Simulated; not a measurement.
# Settings compared: ScPd$_{2}$

The command:

```bash
dft run input.yaml --threads 1 --pin off --max-ram 2560MiB --backend cpu --events-out ev --progress --plain --runs-dir out
```

Input:

```yaml
crystal:
  lattice:
    - [0.0, 3.94891911, 0.0]
    - [6.41289773, -1.97445956, 0.0]
    - [0.0, 0.0, -4.08768019]
  atoms:
    - { symbol: Pd, position: [0.2, 0.4, 0.5] }
    - { symbol: Pd, position: [0.8, 0.6, 0.5] }
    - { symbol: Sc, position: [0.36, 0.72, 0.0] }
    - { symbol: Sc, position: [0.64, 0.28, 0.0] }
    - { symbol: Pd, position: [0.5, 0.0, 0.5] }
    - { symbol: Pd, position: [0.0, 0.0, 0.0] }
  symmetry: { tolerance: 0.0003 }
kpoints:
  mp_grid: { grid: [5, 5, 5], shift: [0, 0, 0] }
magnetization:
  spin_polarized: false
scf:
  occupations: { method: fermi_dirac }
hamiltonian:
  pseudopotentials: { kind: paw }
  xc: r2scan
basis:
  ecutwfc: 500
output:
  forces: true
  stress: true
  eigenvalues: true
  write_density: true
  write_potential: true
  elf: true
  volumetric_format: npy
relax:
  max_steps: 40
  cell: {}
```

Origin of the cell: a known structure type with other elements, at an estimated volume, so it need not be a known compound.

The smearing width isn't typed, so it takes its default of 0.1 eV.

Output of this run (shortened):

```
Pseudopotentials: kind: paw
Pseudopotential: Pd, paw, valence charge 18, recommended cutoff 500 eV (meta_gga), Pd.paw
Pseudopotential: Sc, paw, valence charge 11, recommended cutoff 500 eV (meta_gga), Sc.paw
Functional definition: r2SCAN
  exchange = r2scan_x(k0 = k0, k1 = k1, a1 = a1)
  correlation = r2scan_c
Crystal: 6 atoms, lattice volume = 103.516 Å³
Basis set: ecut = 500 eV, 2675 PW (Γ), exchange–correlation on 120×200×120 points (64 copies of the dense FFT grid, shifted against one another)
Bands: 57, of which v1, the nominal top of the filled ones, is band 47 counted from 1 (46 counted from 0)
Symmetry: 8 space group operations
Space group: Cmmm (ITA 65), of the structure as read, at distance tolerance 1.4e-3 Å
[… 7 lines left out …]
Initial density: superposition of atomic densities (neutral atoms: chi_scale 0, normalization atom), corrected by the library's trained network
Functional: x = r2scan, c = r2scan; τ floored in thin density (d = 2e-4 eV/Å³)
SCF iter   1: F=—  HF=-32227.927989 eV  Δρ=2.14e-2  dr2=7.56e-1  dr2_τ=8.32e-2
SCF iter   2: F=—  HF=-32227.924892 eV  Δρ=8.44e-3  dr2=5.42e-2  dr2_τ=1.32e-2
SCF iter   3: F=—  HF=-32227.921282 eV  Δρ=3.69e-3  dr2=1.96e-2  dr2_τ=6.22e-4
SCF iter   4: F=—  HF=-32227.920395 eV  Δρ=1.17e-3  dr2=1.62e-3  dr2_τ=1.42e-4
SCF iter   5: F=—  HF=-32227.920680 eV  Δρ=4.69e-4  dr2=5.24e-4  dr2_τ=2.01e-5
SCF iter   6: F=—  HF=-32227.920691 eV  Δρ=3.37e-4  dr2=2.48e-4  dr2_τ=1.26e-5
SCF iter   7: F=—  HF=-32227.920683 eV  Δρ=1.13e-4  dr2=2.15e-5  dr2_τ=8.14e-7
SCF iter   8: F=—  HF=-32227.920672 eV  Δρ=3.05e-5  dr2=2.68e-6  dr2_τ=4.83e-8
SCF iter   9: F=-32227.920673 eV  HF=-32227.920673 eV  Δρ=8.55e-6  dr2=9.43e-8  dr2_τ=4.39e-9
relax step   1: F+E_penalty+E_count = -32227.920673 eV  Δ(F+E_penalty+E_count) = +0.000e0 eV  max|allowed force component| = 4.407e0 eV/Å  Δτ_max = 0.0000 Å  P = +3.684 GPa  Ω = 103.516 Å³  ( […]
relax step   2: F+E_penalty+E_count = -32229.319615 eV  Δ(F+E_penalty+E_count) = -1.399e0 eV  max|allowed force component| = 2.007e0 eV/Å  Δτ_max = 0.1960 Å  P = -0.791 GPa  Ω = 100.760 Å³  e […]
relax step   3: F+E_penalty+E_count = -32229.694352 eV  Δ(F+E_penalty+E_count) = -3.747e-1 eV  max|allowed force component| = 3.742e-1 eV/Å  Δτ_max = 0.1985 Å  P = +7.283 GPa  Ω = 93.374 Å³ […]
relax step   4: F+E_penalty+E_count = -32229.806476 eV  Δ(F+E_penalty+E_count) = -1.121e-1 eV  max|allowed force component| = 2.391e-1 eV/Å  Δτ_max = 0.0601 Å  P = +0.835 GPa  Ω = 97.507 Å³ […]
relax step   5: F+E_penalty+E_count = -32229.818547 eV  Δ(F+E_penalty+E_count) = -1.207e-2 eV  max|allowed force component| = 2.962e-1 eV/Å  Δτ_max = 0.0543 Å  P = -1.157 GPa  Ω = 98.412 Å³ […]
relax step   6: F+E_penalty+E_count = -32229.828586 eV  Δ(F+E_penalty+E_count) = -1.004e-2 eV  max|allowed force component| = 2.313e-2 eV/Å  Δτ_max = 0.0253 Å  P = +0.161 GPa  Ω = 97.695 Å³ […]
relax step   7: F+E_penalty+E_count = -32229.828812 eV  Δ(F+E_penalty+E_count) = -2.257e-4 eV  max|allowed force component| = 1.116e-3 eV/Å  Δτ_max = 0.0013 Å  P = +0.007 GPa  Ω = 97.787 Å³ […]
relax step   8: F+E_penalty+E_count = -32229.822980 eV  Δ(F+E_penalty+E_count) = +5.831e-3 eV  max|allowed force component| = 3.331e-4 eV/Å  Δτ_max = 0.0000 Å  P = -0.031 GPa  Ω = 97.787 Å³  stress off target by 8.76e-2 GPa […]
relax step   9: F+E_penalty+E_count = -32229.823023 eV  Δ(F+E_penalty+E_count) = -4.294e-5 eV  max|allowed force component| = 1.884e-4 eV/Å  Δτ_max = 0.0003 Å  P = -0.000 GPa  Ω = 97.766 Å³ […]
relax step  10: F+E_penalty+E_count = -32229.822989 eV  Δ(F+E_penalty+E_count) = +3.391e-5 eV  max|allowed force component| = 2.207e-4 eV/Å  Δτ_max = 0.0000 Å  P = -0.000 GPa  Ω = 97.766 Å³  stress off target by 2.22e-3 GPa […]
SCF 10 converged in 5 iterations: F = -32229.822989 eV  dr2 = 3.60e-11
basis re-selected at this cell: Δ(F+E_penalty+E_count) = +3.391e-5 eV, ΔP = -0.000 GPa vs the last step (what re-selecting the basis moved, of the pressure what is left beyond the Pulay corre […]
SCF converged after 5 iterations
Free energy (F): -32229.822989 eV
Harris-Foulkes:  -32229.822989 eV  (|F-HF|=2.91e-11)
Internal energy: -32229.777232 eV  (E = F + TS)
E sigma→0 (E₀):  -32229.800111 eV
Entropy (-TS):   -0.045757 eV (-7.626 meV/atom)
Fermi energy:    17.250878 eV
--- Per-component energies (eV) ---
  E_band       = -1040.130696
  E_kinetic    = 2590.089819
  E_local      = -9598.508570  (includes V_loc(G=0)·N_el)
  E_nonlocal   = 1025.700256
  E_hartree    = 3854.802269
  E_xc         = -847.106983
  E_vxc        = -1223.882257  (∫ρ·V_xc dr)
  E_paw        = -17014.615334  (= ΣΔE_a)
  E_vpaw       = -1632.342879  (= ΣTr[D̂ρ^β])
  E_aug_tail   = 0.000434  (compensation charges beyond the density's cutoff)
  E_vtau       = 89.207661  (kinetic-family band-sum trace: ∫τ·v_τ [+ j·A + Jᵃ·Aᵃ] dr)
  E_ewald      = -12237.853793
  E_core_change = -2.285330  (= ΣΔE_core)
  E_smearing   = -0.045757  (= −TS)
  Σ components = -32229.822989   (vs F -32229.822989, Δ=0.00e0)
--- Forces (eV/Å), atoms counted from 1 ---
  atom   1  Pd     0.000221    -0.000000     0.000000
  atom   2  Pd    -0.000221     0.000000     0.000000
  atom   3  Sc    -0.000031     0.000000     0.000000
  atom   4  Sc     0.000031    -0.000000     0.000000
  atom   5  Pd     0.000000     0.000000     0.000000
  atom   6  Pd     0.000000     0.000000     0.000000
  max |Σ_I F_I| component: 0.0 eV/Å
--- Stress (GPa, compression-positive) ---
       -0.000211       0.000000       0.000000
        0.000000       0.001586       0.000000
        0.000000       0.000000      -0.002221
  P = ⅓ Tr σ = -0.0003 GPa (-0.003 kbar)
--- Relaxed structure (8 steps of the walk, 8 accepted, 2 SCFs on fresh bases) ---
  F+E_penalty+E_count = -32229.822989 eV   max|allowed force component| = 2.207e-4 eV/Å   (the final SCF, on the basis selected at the relaxed cell)
  cell:  # Å, volume = 97.7661 Å³
    - [1.565e-9, 4.016590, 0.0]
    - [6.283135, -2.008295, 0.0]
    - [0.0, 0.0, -3.873954]
  atoms:
    - { symbol: Pd, position: [0.167631, 0.335262, 0.500000] }
    - { symbol: Pd, position: [0.832369, 0.664738, 0.500000] }
    - { symbol: Sc, position: [0.349169, 0.698338, 0.0] }
    - { symbol: Sc, position: [0.650831, 0.301662, 0.0] }
    - { symbol: Pd, position: [0.5, -1.262e-18, 0.500000] }
    - { symbol: Pd, position: [-6.311e-19, -1.262e-18, 0.0] }
```

The same input was run again with these changes:

1. `basis.xc_grid` default → 2
2. `scf.convergence.dr2_threshold` default → 0.0001
3. `basis.ecutwfc` 500 → "250 eV"; `scf.lower_state_search` default → "off"
4. `relax.max_steps` 40 → 1; `scf.max_iter` default → 100

```tsv
run	end	SCF iterations	volume (Å³/atom)	max force component (eV/Å)	gap on mesh (eV)	moment (μB)	ΔE(σ→0) (meV/atom)
base	converged	79	16.29	0.000	none	–	0
1	converged	79	16.29	0.000	none	–	0.00
2	converged	50	16.29	0.001	none	–	0.00
3	relaxation steps ran out	290	–	–	–	–	–
4	relaxation steps ran out	13	–	–	–	–	–
```

Energies are compared only where functional, datasets, charge and starting cell are the same.

Caveats of the base run: the k mesh is coarse if the cell is a metal; the relaxation held the start's symmetry, so the end may be a saddle point.

Run 2: the SCF threshold is loose for forces.

The base run ran for 210 s of wall time on 1 CPU thread(s) of a shared host, from the program's own first density.
